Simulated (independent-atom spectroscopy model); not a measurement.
# X-ray reflectivity of CaF₂ / BaTiO₃ / Cu / Si

Calculated: specular X-ray reflectivity by Parratt recursion with Névot-Croce roughness and Henke factors; no beam divergence or background; θ is the grazing angle of incidence, not 2θ. Photon energy 8047.8 eV; layers from the top.

```csv
layer,density (g/cm³),thickness (nm),roughness of its top (nm)
CaF₂,2.91,30.8,0.21
BaTiO₃,5.47,4.65,0.36
Cu,7.75,4.34,0.96
Si,2.33,substrate,0.76
```

| θ (°) | log₁₀ R |
| --- | --- |
| 0.07 | -0.01 |
| 0.09 | -0.01 |
| 0.11 | -0.02 |
| 0.13 | -0.02 |
| 0.15 | -0.02 |
| 0.17 | -0.03 |
| 0.19 | -0.04 |
| 0.21 | -0.05 |
| 0.23 | -0.08 |
| 0.25 | -0.18 |
| 0.27 | -1.64 |
| 0.29 | -0.37 |
| 0.31 | -0.41 |
| 0.33 | -0.92 |
| 0.35 | -0.94 |
| 0.37 | -0.68 |
| 0.39 | -0.78 |
| 0.41 | -1.21 |
| 0.43 | -1.72 |
| 0.45 | -1.36 |
| 0.47 | -1.27 |
| 0.49 | -1.52 |
| 0.51 | -2.30 |
| 0.53 | -2.61 |
| 0.55 | -1.95 |
| 0.57 | -1.90 |
| 0.59 | -2.29 |
| 0.61 | -3.64 |
| 0.63 | -2.50 |
| 0.65 | -2.08 |
| 0.67 | -2.07 |
| 0.69 | -2.37 |
| 0.71 | -3.02 |
| 0.73 | -2.71 |
| 0.75 | -2.29 |
| 0.77 | -2.20 |
| 0.79 | -2.36 |
| 0.81 | -2.82 |
| 0.83 | -3.39 |
| 0.85 | -2.90 |
| 0.87 | -2.62 |
| 0.89 | -2.64 |
| 0.91 | -2.92 |
| 0.93 | -3.64 |
| 0.95 | -4.80 |
| 0.97 | -3.53 |
| 0.99 | -3.32 |
| 1.01 | -3.43 |
| 1.03 | -3.67 |
| 1.05 | -3.69 |
| 1.07 | -3.58 |
| 1.09 | -3.67 |
| 1.11 | -4.16 |
| 1.13 | -4.78 |
| 1.15 | -3.79 |
| 1.17 | -3.43 |
| 1.19 | -3.36 |
| 1.21 | -3.56 |
| 1.23 | -4.17 |
| 1.25 | -5.26 |

The reflectivity stays below one half from 0.27° on. Away from its ends the grid shows 10 minima deeper than 0.02 in log₁₀ R, and log₁₀ R is -5.3 at 1.25°.
